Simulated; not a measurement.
The relaxed structure here is a generated cell of AlNi3: the first start was made by placing the elements on the sites of a structure type, and the end was not matched to a known phase here, so it may be hypothetical. Known forms of AlNi3 include space group No. 221.

The end point of a relaxation of AlNi₃. Space group P6/mmm (No. 191), AFLOW prototype A3B_hP4_191_bc_a (as in Li3N). All values below come from PBE (plane waves to 420 eV, PAW, scalar-relativistic).

```cif
data_AlNi3
_chemical_formula_sum 'Ni3 Al1'
_space_group_name_H-M_alt 'P 1'
_space_group_IT_number 1
_cell_length_a 4.12275
_cell_length_b 4.12275
_cell_length_c 4.44874
_cell_angle_alpha 90.000
_cell_angle_beta 90.000
_cell_angle_gamma 120.000
loop_
_space_group_symop_operation_xyz
  'x, y, z'
loop_
_atom_site_label
_atom_site_type_symbol
_atom_site_fract_x
_atom_site_fract_y
_atom_site_fract_z
_atom_site_occupancy
Ni1 Ni 0.00000 0.00000 0.50000 1
Ni2 Ni 0.33333 0.66667 0.00000 1
Ni3 Ni 0.66667 0.33333 0.00000 1
Al1 Al 0.00000 0.00000 0.00000 1
```

Q: Estimate the magnetic moment that PBE returns for this input.

A: Zero (the starting moments vanished).

No spin polarisation in the result: the starting moments vanished. A magnetic state may lie lower.

The run could not lower the symmetry of its start; a shaken copy of this end point relaxes with PBE to Pmma (No. 51), 1.03 eV/atom lower.
